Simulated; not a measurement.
Si in space group Ia-3 (No. 206; Si on 16c) at seven volumes, plane-wave PAW PBE, shape and atoms relaxed at each. One row is withheld.

```json
[
 {"V (Å³/atom)": "16.804", "P (GPa)": "9.64"},
 {"V (Å³/atom)": "17.358", "P (GPa)": "5.94"},
 {"V (Å³/atom)": "17.912", "P (GPa)": "2.71"},
 {"V (Å³/atom)": "18.466", "P (GPa)": "-0.01"},
 {"V (Å³/atom)": "19.020", "P (GPa)": "?"},
 {"V (Å³/atom)": "19.574", "P (GPa)": "-4.36"},
 {"V (Å³/atom)": "20.128", "P (GPa)": "-6.04"}
]
```

Q: Fit the shown pressures and predict the withheld one.

A: P = (3/2)B₀(x^(7/2) − x^(5/2))[1 + (3/4)(B′ − 4)(x − 1)] with x = (V₀/V)^(2/3). Least squares on the six rows gives V₀ = 18.464 Å³/atom, B₀ = 84.1 GPa, B′ = 4.19. At V = 19.020, x = 0.9804 and P = -2.34 GPa. The run itself gave -2.37 GPa.

The workflow started from an entry of the Crystallography Open Database (COD), which files this formula under 3 space groups. It is not the phase usual at ambient conditions (space group No. 227). Symmetry was held in the PBE relaxation; its stability against distortions is not shown here.

Potentials: the earlier of the program's two PAW sets.
